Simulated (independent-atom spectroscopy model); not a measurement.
**X-ray reflectivity of La₂O₃ / Al / Si**

Model calculation of the specular X-ray reflectivity by Parratt recursion with Névot-Croce roughness and Henke factors; no beam divergence or background; θ is the grazing angle of incidence, not 2θ. Photon energy 8047.8 eV; layers from the top.

| layer | density (g/cm³) | thickness (nm) | roughness of its top (nm) |
| --- | --- | --- | --- |
| La₂O₃ | 5.74 | 39.2 | 0.34 |
| Al | 2.42 | 5.95 | 0.43 |
| Si | 2.33 | substrate | 0.3 |

```csv
θ (°),log₁₀ R
0.07,-0.03
0.09,-0.04
0.11,-0.05
0.13,-0.06
0.15,-0.07
0.17,-0.08
0.19,-0.09
0.21,-0.11
0.23,-0.13
0.25,-0.16
0.27,-0.20
0.29,-0.26
0.31,-0.38
0.33,-0.61
0.35,-0.79
0.37,-0.99
0.39,-1.26
0.41,-1.26
0.43,-1.32
0.45,-1.60
0.47,-1.81
0.49,-1.69
0.51,-1.68
0.53,-1.92
0.55,-2.23
0.57,-2.14
0.59,-2.00
0.61,-2.07
0.63,-2.37
0.65,-2.63
0.67,-2.43
0.69,-2.29
0.71,-2.38
0.73,-2.69
0.75,-2.95
0.77,-2.73
0.79,-2.56
0.81,-2.62
0.83,-2.90
0.85,-3.23
```

The reflectivity stays below one half from 0.31° on. Away from its ends the grid shows 4 minima deeper than 0.02 in log₁₀ R, and log₁₀ R is -3.2 at 0.85°.
